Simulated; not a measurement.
ZnO (wurtzite, space group No. 186) at seven volumes, the unnamed program at the PBEsol level (PAW), shape and atoms relaxed at each. One row is withheld.

| V (Å³/atom) | P (GPa) | gap on the k-mesh (eV) |
|---|---|---|
| 10.728 | 16.84 | 0.83 |
| 11.081 | ? | ? |
| 11.435 | 4.71 | 0.74 |
| 11.789 | -0.01 | 0.70 |
| 12.142 | -4.03 | 0.66 |
| 12.496 | -7.43 | 0.62 |
| 12.850 | -10.33 | 0.58 |

Fit the shown pressures and predict the withheld one.

P = (3/2)B₀(x^(7/2) − x^(5/2))[1 + (3/4)(B′ − 4)(x − 1)] with x = (V₀/V)^(2/3). Least squares on the six rows gives V₀ = 11.788 Å³/atom, B₀ = 145 GPa, B′ = 4.44. At V = 11.081, x = 1.0421 and P = 10.29 GPa. The run itself gave 10.27 GPa.

Do the same for the gap.

A parabola in y = ln(V/V₀) gives E_g = 0.70 + (-1.4)y + (0)y² eV, coefficients rounded; at y = -0.0619 the unrounded fit gives 0.78 eV. The run gave 0.78 eV.

Space group P6_3mc (wurtzite). The cell was relaxed with PBEsol under the symmetry of its start.

Potentials: the earlier of the program's two PAW sets. The files were generated under PBE; for other functionals the program regenerates the frozen cores, and for LDA and PBEsol the local potential too.
